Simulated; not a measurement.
YN (rock salt)

Space group Fm-3m (No. 225); a = b = c = 4.906 Å, α = β = γ = 90.00°

```csv
atom,site,symmetry,x,y,z
Y,4a,m-3m,0.0000,0.0000,0.0000
N,4b,m-3m,0.5000,0.5000,0.5000
```
(The calculation used a cell of 2 atoms; values per cell refer to that cell.)

This relaxed cell (volume V₀) is scaled evenly in all directions, its shape held. Symmetry pins the atoms to their sites.

The numbers are results of PBE (plane waves to 420 eV, PAW, scalar-relativistic), not measurements. k mesh 12×12×12 (Γ-centred), Fermi-Dirac smearing 0.05 eV. Energies are smeared free energies. Compression counts positive. The relaxation of YN began in P3_121 and ended in this group. YN is run without spin polarisation. YN was relaxed with its symmetry unable to fall. The zero of ΔE is the relaxed starting cell.

The scan covers V/V₀ from 0.940 to 1.060 in 13 points.

Q: What pressure does the cell carry at V/V₀ = 0.940?

A: 11.2 GPa.

Q: What is ΔE at V/V₀ = 0.940?

A: 29.4 meV/atom.

Q: What is ΔE at V/V₀ = 1.060?

A: 23.9 meV/atom.

(Under strain, the slope of the energy per volume gives the stress and its curvature an elastic modulus.)
